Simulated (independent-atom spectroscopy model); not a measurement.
# Nd₅MgAl₄: electron backscattering and penetration

Material: Nd₅MgAl₄, density 5.346 g/cm³ (from a DFT-relaxed cell). Monte Carlo simulation with 6000 electron tracks, free-atom Dirac elastic cross sections and the Joy-Luo stopping power; no straggling, secondaries or channelling.

Input settings:

```yaml
task: "sem"
elements: ["Nd", "Mg", "Al"]
counts: [5, 1, 4]
density: 5.346   # g/cm^3
beam_energy: [2, 10, 15]   # keV
tilt: 0   # deg
```

Beam tilt 0° from the normal.

| beam (keV) | backscatter coefficient | mean exit energy / beam energy | depth holding 99 % of tracks (nm) | median deposition depth (nm) | radius holding 90 % of exits (nm) |
| --- | --- | --- | --- | --- | --- |
| 2 | 0.38 | 0.72 | 58 | 17 | 26 |
| 10 | 0.39 | 0.73 | 590 | 180 | 310 |
| 15 | 0.41 | 0.74 | 1100 | 330 | 590 |

Run: 1.1 s of CPU time on 1 thread of Intel(R) Xeon(R) Processor @ 2.60GHz (shared host), peak memory 0.87 GiB.
